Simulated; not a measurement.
Input file for the program:

Input:
```yaml
crystal:
  lattice:
    - [0.0, 2.8480538045, 2.8480538045]
    - [2.8480538045, 0.0, 2.8480538045]
    - [2.8480538045, 2.8480538045, 0.0]
  atoms:
    - { symbol: Sb, position: [0.0, 0.0, 0.0] }
    - { symbol: Ga, position: [0.5, 0.5, 0.5] }
kpoints:
  mp_grid: { grid: [26, 26, 26] }
hamiltonian:
  xc: pbesol
  pseudopotentials: { paw: { folder: ./paw }, kind: paw }
scf:
  occupations: { method: fermi_dirac, width: 0.1 }
elastic: { mode: relaxed_ion, stencil: two_point, amplitude: 0.005, f_tol: 0.0005 }
```

Output (shortened):

```
Pseudopotential: Sb, paw, valence charge 15
Pseudopotential: Ga, paw, valence charge 13
Functional definition: PBEsol
Crystal: 2 atoms, lattice volume = 46.203 Å³
Basis set: ecut = 420 eV, 893 PW (Γ), exchange–correlation on 54×54×54 points (8 copies of the dense FFT grid, shifted against one another)
Bands: 18, of which v1, the nominal top of the filled ones, is band 14 counted from 1 (13 counted from 0)
Symmetry: 48 space group operations
Space group: Fm-3m (ITA 225), of the structure as read, at distance tolerance 3.6e-5 Å
k-points: 511 of 17576
SCF 1 converged in 12 iterations: F = -10151.337323 eV  dr2 = 7.34e-14
Crystal: 2 atoms, lattice volume = 45.972 Å³
Symmetry: 16 space group operations
k-points: 1330 of 17576
SCF 2 converged in 10 iterations: F = -10151.336678 eV  dr2 = 1.30e-14
Crystal: 2 atoms, lattice volume = 46.434 Å³
Basis set: ecut = 420 eV, 909 PW (Γ), exchange–correlation on 54×54×54 points (8 copies of the dense FFT grid, shifted against one another)
SCF 3 converged in 8 iterations: F = -10151.337005 eV  dr2 = 8.10e-15
Crystal: 2 atoms, lattice volume = 46.203 Å³
Symmetry: 8 space group operations
k-points: 2471 of 17576
SCF 4 converged in 9 iterations: F = -10151.337297 eV  dr2 = 3.35e-14
Crystal: 2 atoms, lattice volume = 46.203 Å³
SCF 5 converged in 7 iterations: F = -10151.337297 eV  dr2 = 3.00e-14
SCF converged after 12 iterations
Free energy (F): -10151.337323 eV
Harris-Foulkes:  -10151.337323 eV  (|F-HF|=0.00e0)
Internal energy: -10151.303375 eV  (E = F + TS)
E sigma→0 (E₀):  -10151.320349 eV
Entropy (-TS):   -0.033949 eV (-16.974 meV/atom)
Fermi energy:    10.402459 eV
--- Per-component energies (eV) ---
  E_band       = -183.366396
  E_kinetic    = 275.325106
  E_local      = -2802.348051  (includes V_loc(G=0)·N_el)
  E_nonlocal   = 296.829581
  E_hartree    = 1476.100292
  E_xc         = -161.658602
  E_vxc        = -147.586630  (∫ρ·V_xc dr)
  E_paw        = -6416.239564  (= ΣΔE_a)
  E_vpaw       = -757.786970  (= ΣTr[D̂ρ^β])
  E_aug_tail   = -0.000016  (compensation charges beyond the density's cutoff)
  E_ewald      = -2820.506955
  E_core_change = 1.194834  (= ΣΔE_core)
  E_smearing   = -0.033949  (= −TS)
  E_closure    = 0.000000  (closes the sum)
  Σ components = -10151.337323   (vs F -10151.337323, Δ=0.00e0)
--- Forces (eV/Å), atoms counted from 1 ---
  atom   1  Sb     0.00000000     0.00000000     0.00000000
  atom   2  Ga     0.00000000     0.00000000     0.00000000
  max |Σ_I F_I| component: 0.0 eV/Å
--- Stress (GPa, compression-positive) ---
        0.106474       0.000000       0.000000
        0.000000       0.106474       0.000000
        0.000000       0.000000       0.106474
  P = ⅓ Tr σ = 0.1065 GPa (1.065 kbar)
--- Band table (eV; the first three rows and the last of 511) ---
  k-point 0: bands = ["-18.3719", "-18.3719", "-18.3587", "-18.3587", "-18.3587", "-4.3925", "-4.3925", "-4.3734", "-4.3734", "-4.3734", "-1.7412", "10.5822", "10.5822", "10.5822", "10.5850", "16.7660", "16.7660", "16.7660"]
  k-point 1: bands = ["-18.3719", "-18.3719", "-18.3587", "-18.3586", "-18.3586", "-4.3929", "-4.3929", "-4.3735", "-4.3733", "-4.3733", "-1.7217", "9.9206", "10.5808", "10.5808", "11.1927", "16.6249", "16.6249", "16.6293"]
  k-point 2: bands = ["-18.3718", "-18.3718", "-18.3586", "-18.3583", "-18.3583", "-4.3940", "-4.3940", "-4.3736", "-4.3727", "-4.3727", "-1.6633", "9.2223", "10.5775", "10.5775", "11.7261", "16.2873", "16.2873", "16.3887"]
  k-point 510: bands = ["-18.3760", "-18.3681", "-18.3553", "-18.3531", "-18.3449", "-4.4651", "-4.4031", "-4.3710", "-4.3662", "-4.3466", "1.7990", "4.5177", "6.0192", "6.3283", "12.4819", "14.0372", "16.7300", "17.6868"]
--- Elastic constants: 2 strain directions × 2 members + reference (group order 48) ---
  dense FFT box of the reference and of every strained cell: 27×27×27
  strains applied: 11, 23; error gains: componentwise 1.00 (the most a stress slope's error grows in a printed constant), spectral 1.73 (1 for all six strains …
  C = ∂σ_k/∂η_j (tension-positive GPa; Voigt order 11 22 33 23 13 12):
       133.844     30.314     30.314      0.000      0.000      0.000
        30.314    133.844     30.314      0.000      0.000      0.000
        30.314     30.314    133.844      0.000      0.000      0.000
         0.000      0.000      0.000      7.474      0.000      0.000
         0.000      0.000      0.000      0.000      7.474      0.000
         0.000      0.000      0.000      0.000      0.000      7.474
  reference stress σ⁰ (GPa):     -0.106     -0.106     -0.106      0.000      0.000      0.000
  moduli (Voigt/Reuss/Hill, GPa): K = 64.82/64.82/64.82   G = 25.19/11.36/18.28   E = 50.12   ν = 0.371
  mechanically stable: yes (min eigenvalue of sym C = 7.47 GPa)
  strain η (Voigt 11):  stress-route row diagonal C_11 = 133.84 GPa, energy-path curvature d²(F+E_count+ΔE)/dδ²/Ω₀ = 133.83 GPa
         δ    σ_11 (GPa)             F (eV)   n_scf  n_hpsi   n_pw
    -5.000e-3      -0.7965      -10151.3366777      10  541184    930   relax 0 steps, max|allowed force component| 0.0 eV/Å
     5.000e-3       0.5419      -10151.3370050       8  486741    934   relax 0 steps, max|allowed force component| 0.0 eV/Å
  strain η (Voigt 23):  stress-route row diagonal C_44 = 7.47 GPa, energy-path curvature d²(F+E_count+ΔE)/dδ²/Ω₀ = 7.57 GPa
         δ    σ_23 (GPa)             F (eV)   n_scf  n_hpsi   n_pw
    -5.000e-3      -0.0374      -10151.3372967       9  981028    934   relax 0 steps, max|allowed force component| 0.0 eV/Å
     5.000e-3       0.0374      -10151.3372967       7  851248    934   relax 0 steps, max|allowed force component| 0.0 eV/Å
```

Cost: about 5 core-minutes (a rough figure) on shared cores.

The start of the workflow was typed in or built on a structure type; neither database checked (COD, Materials Project) lists it. It is not the phase usual at ambient conditions (space group No. 216). The PBEsol relaxation kept the symmetry of its start; of distortions, only those at the zone centre were tested. As this level gives no gap, shear constants depend on the k-mesh and smearing (Fermi–Dirac, 0.1 eV here). Scalar-relativistic: spin–orbit coupling is off unless named, which matters more the heavier the elements.

Potentials: the earlier of the program's two PAW sets. The files were generated under PBE; for other functionals the program regenerates the frozen cores, and for LDA and PBEsol the local potential too.

The program is a plane-wave DFT code.
